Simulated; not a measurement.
The following input was run with an electronic-structure code.

```yaml
crystal:
  lattice:
    - [0.0, 4.0973607115, 4.0973607115]
    - [4.0973607115, 0.0, 4.0973607115]
    - [4.0973607115, 4.0973607115, 0.0]
  atoms:
    - { symbol: Ca, position: [0.0, 0.0, 0.0] }
    - { symbol: Ca, position: [0.25, 0.25, 0.25] }
    - { symbol: Ca, position: [0.75, 0.75, 0.75] }
    - { symbol: Mn, position: [0.5, 0.5, 0.5], spin: 4.98 }
basis:
  ecutwfc: 420
kpoints:
  mp_grid: { grid: [10, 10, 10] }
hamiltonian:
  xc: pbe
scf:
  occupations: { method: gaussian, width: 0.1 }
output:
  forces: true
  stress: true
  eigenvalues: true
  populations: true
magnetization:
  spin_polarized: true
```

Command:
```bash
dft run input.yaml --threads 1 --pin off --max-ram 1331MiB --backend cpu --events-out ev --progress --plain --runs-dir out
```

The calculation used an electronic-structure code, DFT PBE, scalar-relativistic, plane waves, PAW.

Part of what the program printed, abridged (final results; tables in files aren't shown):

```
SCF 1 converged in 12 iterations: F = -9347.910483 eV  dr2 = 5.90e-9
SCF converged after 12 iterations
Magnetization: 4.6642 μB (24.8321 up, 20.1679 down)
Absolute magnetization: 5.1011 μB (∫|ρ↑−ρ↓|, with the PAW one-centre terms)
Spin contamination: 0.3998 ħ² per cell (⟨S²⟩ above its minimum at these occupations)
Per-site moments (μB) at R_I (Å): [(-0.04662242, 1.46372261), (-0.01729563, 1.46372261), (-0.01729563, 1.46372261), (4.54326072, 1.46372261)]
Free energy (F): -9347.910483 eV
Harris-Foulkes:  -9347.910483 eV  (|F-HF|=5.10e-9)
Internal energy: -9347.881275 eV  (E = F + TS)
E sigma→0 (E₀):  -9347.895879 eV
Entropy (-TS):   -0.029207 eV (-7.302 meV/atom)
Fermi energy:    6.095122 eV
--- Per-component energies (eV) ---
  E_band       = -861.795555
  E_kinetic    = 1124.499666
  E_local      = -5157.202800  (includes V_loc(G=0)·N_el)
  E_nonlocal   = 442.101866
  E_hartree    = 1939.129923
  E_xc         = -518.065024
  E_vxc        = -649.177368  (∫ρ·V_xc dr)
  E_paw        = -3880.235134  (= ΣΔE_a)
  E_vpaw       = -500.271888  (= ΣTr[D̂ρ^β])
  E_aug_tail   = -0.000027  (compensation charges beyond the density's cutoff)
  E_ewald      = -3298.109747
  E_smearing   = -0.029207  (= −TS)
--- Forces (eV/Å), atoms counted from 1 ---
  atom   1  Ca     0.00000000     0.00000000     0.00000000
  atom   2  Ca     0.00000000     0.00000000     0.00000000
  atom   3  Ca     0.00000000     0.00000000     0.00000000
  atom   4  Mn     0.00000000     0.00000000     0.00000000
--- Stress (GPa, compression-positive) ---
       -1.205249       0.000000       0.000000
        0.000000      -1.205249       0.000000
        0.000000       0.000000      -1.205249
  P = ⅓ Tr σ = -1.2052 GPa (-12.052 kbar)
--- Band table (eV; the first three rows and the last of 94) ---
  k-point 0 ↑: bands = ["-75.7740", "-44.5026", "-44.5026", "-44.5026", "-35.8007", "-35.5407", "-35.5354", "-16.8251", "-16.8251", "-16.8251", "-16.5599", "-16.5599", "-16.5599", "-16.5065", "-16.5065", "-16.5065", "1.3680", "3.0503", "3.0503", "3.0503", "3.1570", "3.1570", "6.2009", "6.2009", "6.2009", "6.8809", "6.8809", "7.3960", "7.3960", "7.3960"]
  k-point 1 ↑: bands = ["-75.7740", "-44.5026", "-44.5026", "-44.5026", "-35.8006", "-35.5406", "-35.5355", "-16.8259", "-16.8259", "-16.8253", "-16.5584", "-16.5584", "-16.5567", "-16.5098", "-16.5072", "-16.5072", "1.4425", "3.0474", "3.0525", "3.0525", "3.1601", "3.1601", "5.9368", "6.1738", "6.1738", "6.9324", "6.9324", "7.3319", "7.3997", "7.3997"]
  k-point 2 ↑: bands = ["-75.7740", "-44.5026", "-44.5026", "-44.5026", "-35.8002", "-35.5405", "-35.5360", "-16.8279", "-16.8279", "-16.8258", "-16.5543", "-16.5543", "-16.5484", "-16.5185", "-16.5093", "-16.5093", "1.6609", "3.0417", "3.0581", "3.0581", "3.1686", "3.1686", "5.3474", "6.1134", "6.1134", "7.0582", "7.0582", "7.1961", "7.4175", "7.4175"]
  k-point 46 ↓: bands = ["-71.3291", "-40.1365", "-40.1365", "-40.1364", "-35.8176", "-35.5476", "-35.5469", "-16.8655", "-16.8535", "-16.8433", "-16.5810", "-16.5454", "-16.5392", "-16.5355", "-16.5296", "-16.5283", "4.0679", "4.4342", "4.6432", "4.7659", "6.4404", "6.5914", "6.6311", "6.7419", "6.8355", "7.3887", "7.4731", "7.5944", "7.7926", "8.1551"]
--- Löwdin populations: 4 sites ---
  site symbol q [e]    m [muB]
     0     Ca      9.2969    -0.0714
     1     Ca      9.3250    -0.0598
     2     Ca      9.3250    -0.0598
     3     Mn     14.9695     4.4819
  spilling = 0.046300 (of n_electrons = 45.000000)
```

The calculation finished and met its thresholds.

Only parallel moments were tried here.

The PBE single point behind this (4 atoms in its input) took 36 s of wall time on one thread (processor not recorded). The program was a development build.
